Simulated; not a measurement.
A starting guess for InO:

```xyz
8
Lattice="4.1541 0.0000 0.0000 -2.0770 3.5976 0.0000 0.0000 0.0000 17.9412" Properties=species:S:1:pos:R:3 pbc="T T T"
In     0.0000     2.3984     3.0680
In     2.0770     1.1992    12.0386
In     2.0770     1.1992    14.8733
In     0.0000     2.3984     5.9027
O      0.0000     2.3984    10.7934
O      2.0770     1.1992     1.8228
O      2.0770     1.1992     7.1478
O      0.0000     2.3984    16.1184
```

Question: What pressure and largest force component does plane-wave PAW LDA find here?

Answer: -13.3 GPa and 3.04 eV/Å.

Question: Cell and atoms are relaxed under the start's symmetry. What changes?

Answer: The volume shrinks by 52.7 % and the energy changes by -1770 meV/atom; space group P6_3/mmc. Structure at the end of this first relaxation, on a coarse k-mesh:
```xyz
8
Lattice="3.6500 0.0000 0.0000 -1.8250 3.1610 0.0000 0.0000 0.0000 11.0028" Properties=species:S:1:pos:R:3 pbc="T T T"
In     0.0000     2.1073     1.3733
In     1.8250     1.0537     6.8747
In     1.8250     1.0537     9.6295
In     0.0000     2.1073     4.1281
O      0.0000     2.1073     6.3436
O      1.8250     1.0537     0.8422
O      1.8250     1.0537     4.6592
O      0.0000     2.1073    10.1606
```

A made-up cell: these elements were put on the sites of a structure type; neither database checked (COD, Materials Project) lists it. Its standing as an ambient phase is unchecked. Symmetry was held in the LDA relaxation; whether a distortion lowers the energy is not shown.

Potentials: the earlier of the program's two PAW sets. The files were generated under PBE; for other functionals the program regenerates the frozen cores, and for LDA and PBEsol the local potential too.
